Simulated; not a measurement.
HfGeN$_{4}$Si:
```xyz
7
Lattice="3.0784 0.0000 0.0000 -1.5392 2.6660 0.0000 0.0000 0.0000 40.0000" Properties=species:S:1:pos:R:3 pbc="T T F"
N      1.5392     0.8887    16.5028
Si     0.0000     0.0000    16.9550
N      0.0000     0.0000    18.6960
Hf     0.0000     1.7773    19.8910
N      1.5392     0.8887    21.0754
Ge     1.5392     0.8887    22.9270
N      0.0000     0.0000    23.4972
```
Free-standing layer in the xy plane with vacuum along z and no interaction between images.

In-plane strain on the r²SCAN+D4-relaxed layer, atoms relaxed; r²SCAN+D4 in a plane-wave PAW code. Band edges on the k-mesh, from the vacuum level above the layer (larger z, the Ge side), which differs from the one below it. Strained cells keep their symmetry and size, so buckling under compression is not allowed; words on stability below refer to the unstrained layer.

```json
[
 {"strain x / y (%)": "-2 / -2", "ΔE (meV/atom)": "17.6", "tension xx (N/m)": "-12.55", "tension yy (N/m)": "-12.55", "thickness (Å)": "7.07", "VBM (eV)": "-6.52", "CBM (eV)": "-5.05"},
 {"strain x / y (%)": "-1 / 0", "ΔE (meV/atom)": "(withheld)", "tension xx (N/m)": "(withheld)", "tension yy (N/m)": "(withheld)", "thickness (Å)": "(withheld)", "VBM (eV)": "(withheld)", "CBM (eV)": "(withheld)"},
 {"strain x / y (%)": "0 / 0", "ΔE (meV/atom)": "0.0", "tension xx (N/m)": "0.00", "tension yy (N/m)": "0.00", "thickness (Å)": "6.99", "VBM (eV)": "-6.55", "CBM (eV)": "-4.87"},
 {"strain x / y (%)": "1 / 0", "ΔE (meV/atom)": "1.6", "tension xx (N/m)": "4.40", "tension yy (N/m)": "1.19", "thickness (Å)": "6.98", "VBM (eV)": "-6.54", "CBM (eV)": "-4.86"},
 {"strain x / y (%)": "2 / 2", "ΔE (meV/atom)": "(withheld)", "tension xx (N/m)": "(withheld)", "tension yy (N/m)": "(withheld)", "thickness (Å)": "(withheld)", "VBM (eV)": "(withheld)", "CBM (eV)": "(withheld)"}
]
```

Task: Complete the blanks.

Result: 
- -1 / 0, ΔE (meV/atom): 1.7
- -1 / 0, tension xx (N/m): -4.67
- -1 / 0, tension yy (N/m): -1.23
- -1 / 0, thickness (Å): 7.01
- -1 / 0, VBM (eV): -6.52
- -1 / 0, CBM (eV): -4.91
- 2 / 2, ΔE (meV/atom): 16.0
- 2 / 2, tension xx (N/m): 10.49
- 2 / 2, tension yy (N/m): 10.49
- 2 / 2, thickness (Å): 6.92
- 2 / 2, VBM (eV): -6.61
- 2 / 2, CBM (eV): -4.78

Space group P3m1 (Janus MA2Z4-type). The layer was typed in or built on a layer type; whether it exists free-standing was not checked. Symmetry was held in the r²SCAN+D4 relaxation; whether a distortion lowers the energy is not shown. The run is not spin-polarised. Spin–orbit coupling is left out wherever it is not named.

Potentials: the later of the program's two PAW sets.

Edges and masses are those of Kohn–Sham bands, whose gap is no quasiparticle gap.
